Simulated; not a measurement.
Relaxed candidate structures of Ge:

A. Cmce (No. 64), oS8; a = 5.1399 Å, b = 7.9738 Å, c = 3.9387 Å, α = β = γ = 90.00°; Ge 8f (0.000, 0.144, 0.169)

B. P6₃/mmc (No. 194), hP4, AFLOW prototype A_hP4_194_f (as in C); a = b = 3.995 Å, c = 6.599 Å, α = β = 90.00°, γ = 120.00°; Ge 4f (0.333, 0.667, 0.063)

C. Im-3m (No. 229), cI2, bcc (W type); a = b = c = 3.3391 Å, α = β = γ = 90.00°; Ge 2a (0.000, 0.000, 0.000)

D. Fd-3m, origin choice 1 (No. 227), cF8, diamond type; a = 5.673 Å, b = 5.673 Å, c = 5.673 Å, α = 90.00°, β = 90.00°, γ = 90.00°; Ge 8a (0.000, 0.000, 0.000)

### Question
Order them by energy per atom (lowest first) at the level r2SCAN (plane waves to 500 eV, PAW, scalar-relativistic).

### Answer
D (reference, the lowest among the structures calculated here), B (+17 meV/atom), A (+0.38 eV/atom), C (+0.58 eV/atom)

 1 generated cell of layers, chains or molecules, poorly bound without dispersion, is left out. Each run could gain symmetry but not lose that of its start, so entries can be saddle points. From databases, or of a type measured for this composition: Fd-3m, cF8, diamond type; the others are generated cells (placed on structure types, drawn at random, substituted or restacked) that were not matched to a known phase here. Static energies at zero pressure. No spin polarisation in the result.
